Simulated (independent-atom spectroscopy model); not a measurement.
**X-ray reflectivity of CaF₂ / SiC**

Simulated: specular X-ray reflectivity by Parratt recursion with Névot-Croce roughness and Henke factors; no beam divergence or background; θ is the grazing angle of incidence, not 2θ. Photon energy 8047.8 eV; layers from the top.

```
layer  density (g/cm³)  thickness (nm)  roughness of its top (nm)
 CaF₂                3            45.8                       0.52
  SiC             3.21       substrate                       0.46
```

```
θ (°)  log₁₀ R
 0.07    -0.01
 0.09    -0.01
 0.11    -0.02
 0.13    -0.02
 0.15    -0.02
 0.17    -0.03
 0.19    -0.04
 0.21    -0.05
 0.23    -0.08
 0.25    -0.22
 0.27    -0.59
 0.29    -1.10
 0.31    -1.10
 0.33    -1.39
 0.35    -1.62
 0.37    -1.60
 0.39    -1.74
 0.41    -1.99
 0.43    -2.05
 0.45    -2.04
 0.47    -2.17
 0.49    -2.37
 0.51    -2.43
 0.53    -2.40
 0.55    -2.48
 0.57    -2.67
 0.59    -2.76
 0.61    -2.72
 0.63    -2.75
 0.65    -2.89
 0.67    -3.04
 0.69    -3.03
 0.71    -3.00
 0.73    -3.08
 0.75    -3.25
 0.77    -3.32
 0.79    -3.26
 0.81    -3.27
 0.83    -3.40
 0.85    -3.55
 0.87    -3.54
 0.89    -3.49
 0.91    -3.54
 0.93    -3.69
 0.95    -3.79
 0.97    -3.74
 0.99    -3.71
 1.01    -3.81
 1.03    -3.96
 1.05    -3.99
```

The reflectivity stays below one half from 0.27° on. Away from its ends the grid shows 6 minima deeper than 0.02 in log₁₀ R, and log₁₀ R is -4.0 at 1.05°.
